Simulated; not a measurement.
## Phonons of FrBr in the rocksalt structure

Level of theory: DFT, PBEsol, scalar-relativistic, no spin polarisation; plane waves to 600 eV with PAW datasets, Gaussian smearing of 0.05 eV. The datasets are the program's generated set soft_2.

```
Fr Br
1.0
     0.00000    3.66795    3.66795
     3.66795    0.00000    3.66795
     3.66795    3.66795    0.00000
Fr Br
1 1
Direct
  0.50000 0.50000 0.50000
  0.00000 0.00000 0.00000
```

The cell came from substitution into a structure type; whether the compound takes it is for experiment to say.

Force constants come from finite displacements in a 2×2×2 supercell (the unit cell's 6×6×6 k-mesh, folded to it); the long-range dipole term is included. Masses typed (u): Fr 223.0. Points in reciprocal vectors of this cell: Γ = (0.000, 0.000, 0.000), X = (0.500, 0.000, 0.500), U = (0.625, 0.250, 0.625), K = (0.375, 0.375, 0.750), L = (0.500, 0.500, 0.500), W = (0.500, 0.250, 0.750).

Q: Is the structure dynamically stable along this path, and where does the spectrum end?

A: Yes: no branch is imaginary beyond numerical noise. The highest frequency is 96 cm⁻¹, at Γ. Points that don't fit the supercell are interpolated.

Frequencies at the named points (cm⁻¹, imaginary ones negative):
```
point           ω (cm⁻¹)
    Γ     0 0 0 65 65 96
    X  19 19 36 66 66 68
    U  27 33 37 64 68 70
    K  27 33 37 64 68 70
    L  35 35 53 63 63 82
    W  29 29 39 62 69 69
```

Q: What does the harmonic approximation give for the vibrational free energy, entropy and heat capacity?

A: Zero-point energy 9.5 meV/atom.
| T (K) | F_vib (meV/atom) | S (J/K per mole of atoms) | C_V (J/K per mole of atoms) |
| --- | --- | --- | --- |
| 100 | -9.8 | 35.7 | 23.7 |
| 200 | -56.5 | 52.5 | 24.6 |
| 300 | -116.4 | 62.5 | 24.8 |
| 400 | -185.1 | 69.7 | 24.9 |
| 500 | -260.3 | 75.2 | 24.9 |
| 600 | -340.7 | 79.8 | 24.9 |
| 700 | -425.4 | 83.6 | 24.9 |
| 800 | -513.8 | 86.9 | 24.9 |
| 900 | -605.4 | 89.9 | 24.9 |
| 1000 | -700.0 | 92.5 | 24.9 |

The highest mode, 96 cm⁻¹, is worth 140 K. At 300 K the heat capacity has reached 99 % of the classical limit 3R = 24.9 J/K per mole of atoms, since all modes lie under k_BT.

Cost: 110 s on 4 threads of Arm Neoverse N1 (shared host), peak memory 4.4 GiB.

These numbers lack spin–orbit coupling.
